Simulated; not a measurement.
## How far is this AlO2 from the hull?

Theory: DFT PBE, scalar-relativistic, plane waves, PAW. Settings: cutoff 420 eV, Γ-centred meshes spaced at most about 0.3 Å⁻¹, and about 0.25 Å⁻¹ or finer for metals (2π included), Gaussian smearing. Spin is collinear in cells that carry moments; the others ran without spin or lost their moments.

Energies over the elements count from the elements' standard structures at the same level (O₂ as a molecule), with no fitted energy shifts.

Temperature and zero-point effects are left out. Another magnetic order may lie lower.

The competitors are the elements and 4 reference phases of this chemical system (from databases or known types: Al11O18, Al2O, Al2O3, AlO2), relaxed at the same level; some compounds that the Crystallography Open Database lists (AlO) aren't among them, so the margin is a lower bound.

The candidate was reached from: random cell.

```
Al O
1.0
     2.74226    0.00000    0.00000
     0.00000    2.74226    0.00000
     0.00000    0.00000    3.70176
Al O
1 2
Direct
  0.00000 0.00000 0.50000
  0.00000 0.00000 0.00000
  0.50000 0.50000 0.50000
```

Question: Is it stable, and against what?

Answer: Not stable. Its formation energy is -1.955 eV/atom. The lowest competing mixture at this composition is this:

```json
{"phase": "O₂ gas", "space group": "-", "source": "element", "share of atoms": "0.1667", "ΔE_f (eV/atom)": "0.000"}
{"phase": "Al2O3", "space group": "R-3c (No. 167)", "source": "Materials Project", "share of atoms": "0.8333", "ΔE_f (eV/atom)": "-2.978"}
```

The mixture lies at -2.482 eV/atom, and the candidate lies at least 0.53 eV/atom above it. The candidate matches no cell in the subsets of the Crystallography Open Database and the Materials Project at hand. Such a cell could exist only far from equilibrium. The Crystallography Open Database lists this formula in another space group (No. 62). It carries parallel moments up to 0.4 μB.
